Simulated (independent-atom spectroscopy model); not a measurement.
## X-ray fluorescence of NdAl₂Si₂

Material: NdAl₂Si₂, density 4.023 g/cm³ (from a DFT-relaxed cell). Calculated with the Sherman equation for a thick sample under monochromatic light: primary fluorescence only, ideal detector. Only a fixed set of main lines is modelled (Kα, Kβ; from Sc Lℓ, Lη, Lα, Lβ1-4,6,15, Lγ1-3; from Gd Mα and Mβ, which are rough), and Siegbahn partners within 80 eV are merged at their weighted mean. Lines under 1 keV or 0.3 % are left out.

Conditions: 30 keV photons, incidence 45°, take-off 45° from the surface.

```
energy (keV)  assignment  relative intensity  depth (μm)
       1.740    Si Kα1,2                0.36        0.59
       4.633       Nd Lℓ                 2.9         5.2
       5.146       Nd Lη                 1.6         6.8
       5.228    Nd Lα1,2               100.0         7.1
       5.722      Nd Lβ1                77.3         9.0
       5.723      Nd Lβ4                21.3         9.0
       5.829      Nd Lβ3                33.3         9.4
       5.893      Nd Lβ6                 1.2         9.7
       6.090   Nd Lβ2,15                24.3          11
       6.604      Nd Lγ1                 8.9         6.1
       6.894    Nd Lγ2,3                 7.3         5.2
```

The depth is the 1/e sampling depth of each line in this geometry.

No peak is listed for Al: its lines are not excited, lie outside the range or fall under the cut.
